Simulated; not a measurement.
LaGaHO₂ in space group P4/mmm (No. 123; La on 1d, Ga on 1a, O on 2f, H on 1b) under volume change, plane-wave PAW PBEsol, shape and atoms relaxed at each volume.

```tsv
V (Å³/atom)	E − E(relaxed) (meV/atom)	P (GPa)
10.647	45.5	14.88
10.998	19.2	9.20
11.349	4.6	4.29
11.700	0.0	-0.01
12.051	4.2	-3.72
12.402	15.9	-6.89
12.753	34.0	-9.56
```

### Question
What does a third-order Birch–Murnaghan fit give for V₀, B₀ and B′?

### Answer
V₀ = 11.70 Å³/atom, B₀ = 132 GPa, B′ = 3.9.

The start of the workflow was typed in or built on a structure type; neither database checked (COD, Materials Project) lists it. Its standing as an ambient phase is unchecked. The cell was relaxed with PBEsol under the symmetry of its start; whether a distortion lowers the energy is not shown. Spin–orbit coupling is left out wherever it is not named.

Potentials: the earlier of the program's two PAW sets. The files were generated under PBE; for other functionals the program regenerates the frozen cores, and for LDA and PBEsol the local potential too.
